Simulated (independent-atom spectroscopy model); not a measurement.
# X-ray reflectivity of VO₂ / InP / GaN / TaN / Si

Model calculation of the specular X-ray reflectivity by Parratt recursion with Névot-Croce roughness and Henke factors; no beam divergence or background; θ is the grazing angle of incidence, not 2θ. Photon energy 10000 eV; layers from the top.

```
layer  density (g/cm³)  thickness (nm)  roughness of its top (nm)
  VO₂              4.2            51.4                       0.12
  InP             4.29            52.9                        0.8
  GaN              5.5            21.9                       0.24
  TaN            12.63            42.7                       0.52
   Si             2.33       substrate                       0.65
```

| θ (°) | log₁₀ R |
| --- | --- |
| 0.06 | -0.01 |
| 0.07 | -0.01 |
| 0.08 | -0.01 |
| 0.09 | -0.01 |
| 0.1 | -0.02 |
| 0.11 | -0.02 |
| 0.12 | -0.02 |
| 0.13 | -0.02 |
| 0.14 | -0.03 |
| 0.15 | -0.03 |
| 0.16 | -0.03 |
| 0.17 | -0.04 |
| 0.18 | -0.04 |
| 0.19 | -0.05 |
| 0.2 | -0.06 |
| 0.21 | -0.07 |
| 0.22 | -0.10 |
| 0.23 | -0.17 |
| 0.24 | -0.44 |
| 0.25 | -0.60 |
| 0.26 | -1.03 |
| 0.27 | -1.17 |
| 0.28 | -0.80 |
| 0.29 | -0.89 |
| 0.3 | -1.94 |
| 0.31 | -0.81 |
| 0.32 | -2.13 |
| 0.33 | -0.85 |
| 0.34 | -1.87 |
| 0.35 | -1.06 |
| 0.36 | -1.98 |
| 0.37 | -1.25 |
| 0.38 | -2.39 |
| 0.39 | -1.30 |
| 0.4 | -3.29 |
| 0.41 | -1.43 |
| 0.42 | -2.15 |
| 0.43 | -1.81 |
| 0.44 | -1.66 |
| 0.45 | -2.84 |
| 0.46 | -1.70 |
| 0.47 | -3.08 |
| 0.48 | -2.07 |
| 0.49 | -2.18 |
| 0.5 | -2.60 |
| 0.51 | -1.90 |
| 0.52 | -5.43 |
| 0.53 | -2.06 |
| 0.54 | -2.50 |
| 0.55 | -2.89 |
| 0.56 | -2.02 |
| 0.57 | -3.00 |
| 0.58 | -2.24 |
| 0.59 | -2.44 |
| 0.6 | -3.23 |
| 0.61 | -2.50 |
| 0.62 | -2.76 |
| 0.63 | -2.84 |
| 0.64 | -2.39 |
| 0.65 | -3.99 |

The reflectivity stays below one half from 0.24° on. Away from its ends the grid shows 16 minima deeper than 0.02 in log₁₀ R, and log₁₀ R is -4.0 at 0.65°. Above the critical angle this step would barely resolve the fastest fringes.
